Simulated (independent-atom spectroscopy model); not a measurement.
## BaAl₉Fe₂: calculated X-ray and electron spectroscopy data

Density 3.785 g/cm³ (from a DFT-relaxed cell); formula mass 492 g/mol; mass fractions Ba 27.9 %, Al 49.4 %, Fe 22.7 %.

**Photoelectron survey.** Simulated without chemical shifts from Dirac-Slater cross sections, dipole angular factors and TPP-2M paths; analyser transmission is flat. The TPP-2M gap parameter is set to 0, which shortens the paths if the solid is an insulator. Listed are full shells bound by more than 14 eV, with kinetic energy above 150 eV and area above 1 % of the strongest (a doublet is listed only if both partners pass the cuts on binding and kinetic energy, and then whole if its stronger partner passes 1 %); Auger lines and the 2s levels of N, O and F are left out, and shallow levels are bands in real solids.

Conditions: photon energy 1486.7 eV, 54.7° between source and analyser.

| binding energy (eV) | assignment | relative intensity |
| --- | --- | --- |
| 14.8 | Ba 5p3/2 | 2.8 |
| 17.0 | Ba 5p1/2 | 1.4 |
| 30.3 | Ba 5s | 1.4 |
| 52.7 | Fe 3p | 22.4 |
| 72.6 | Al 2p | 32.2 |
| 89.9 | Ba 4d5/2 | 22.9 |
| 91.3 | Fe 3s | 9.9 |
| 92.6 | Ba 4d3/2 | 15.9 |
| 117.8 | Al 2s | 44.5 |
| 178.6 | Ba 4p3/2 | 17.2 |
| 192.0 | Ba 4p1/2 | 8.3 |
| 253.5 | Ba 4s | 6.8 |
| 706.8 | Fe 2p3/2 | 89.0 |
| 719.9 | Fe 2p1/2 | 45.5 |
| 780.5 | Ba 3d5/2 | 100.0 |
| 795.7 | Ba 3d3/2 | 68.0 |
| 844.6 | Fe 2s | 33.7 |
| 1063.0 | Ba 3p3/2 | 32.6 |
| 1137.0 | Ba 3p1/2 | 13.2 |
| 1293.0 | Ba 3s | 6.5 |

**X-ray optical constants.** Computed refractive index n = 1 − δ + iβ (Henke tables, independent atoms, no near-edge structure). The attenuation length counts photoabsorption alone, and no critical angle is given where β exceeds 0.3 δ.

```tsv
hν (eV)	δ	β	attenuation length (μm)	critical angle (°)
338	4.581e-03	1.557e-03	0.187	–
364	3.973e-03	1.231e-03	0.220	–
392.4	3.427e-03	9.803e-04	0.256	4.74
524.9	1.901e-03	3.974e-04	0.473	3.53
676.8	1.013e-03	1.707e-04	0.854	2.58
1486.7	2.652e-04	5.715e-05	1.16	1.32
2210	1.428e-04	2.850e-05	1.57	0.968
4510.8	3.444e-05	2.112e-06	10.4	0.476
6370	1.722e-05	1.375e-06	11.3	0.336
22162.9	1.466e-06	1.910e-08	233	0.0981
```

The total electron density is 1.04 per Å³.

**Electron-excited X-ray lines.** Simulated for a thin foil from relativistic binary-encounter-Bethe cross sections with tabulated yields, Coster-Kronig feeding and branching; no absorption or detector response. Only a fixed set of main lines is modelled (Kα, Kβ; from Sc Lℓ, Lη, Lα, Lβ1-4,6,15, Lγ1-3; from Gd Mα and Mβ, which are rough), and Siegbahn partners within 80 eV are merged at their weighted mean. Lines under 0.5 % are left out.

Conditions: 200 keV beam, spectrum up to 40 keV.

```tsv
energy (keV)	assignment	relative intensity
0.615	Fe Lℓ	2.2
0.628	Fe Lη	0.58
0.704	Fe Lα1,2	20.3
0.718	Fe Lβ1	5.8
0.792	Fe Lβ3,4	1.2
1.487	Al Kα1,2	100.0
1.554	Al Kβ1,3	1.3
4.465	Ba Lα1,2	12.6
4.827	Ba Lβ1	5.6
4.897	Ba Lβ3,4	2.2
5.157	Ba Lβ2,15	2.0
5.531	Ba Lγ1	0.91
5.804	Ba Lγ2,3	0.51
6.400	Fe Kα1,2	27.7
7.058	Fe Kβ1,3	3.7
31.817	Ba Kα2	0.91
32.194	Ba Kα1	1.7
```
